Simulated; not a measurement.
An input:

Input:
```yaml
crystal:
  lattice:
    - [3.2381304745, 0.0, 0.0]
    - [0.0, 3.2381304745, 0.0]
    - [0.0, 0.0, 3.2381304745]
  atoms:
    - { symbol: Sc, position: [0.5, 0.5, 0.5] }
    - { symbol: Cu, position: [0.0, 0.0, 0.0] }
kpoints:
  mp_grid: { grid: [13, 13, 13] }
hamiltonian:
  xc: r2scan
  pseudopotentials: { kind: paw }
scf:
  occupations: { method: gaussian, width: 0.1 }
relax:
  f_tol: 0.01
  max_steps: 60
  cell: { stress_tol: 0.015 }
output: { eigenvalues: true }
```

Problem. How many symmetry operations and irreducible k-points will the run report?

Solution. 48 operations, 84 of 2197 k-points.

Problem. With a cutoff of 500 eV, how many plane waves at Γ?

Solution. 847.

It took about 15 core-seconds (a rough figure) on shared server cores.

Space group Pm-3m (CsCl type). The first step of the workflow began from a Materials Project structure, measured or hypothetical; the Crystallography Open Database files this formula in space group No. 221, but the cells were not matched. Whether it is the stable phase at ambient conditions was not checked. The r²SCAN relaxation kept the symmetry of its start; its stability against distortions is not shown here. The run is not spin-polarised.

Potentials: the later of the program's two PAW sets.

The program is a plane-wave DFT code.
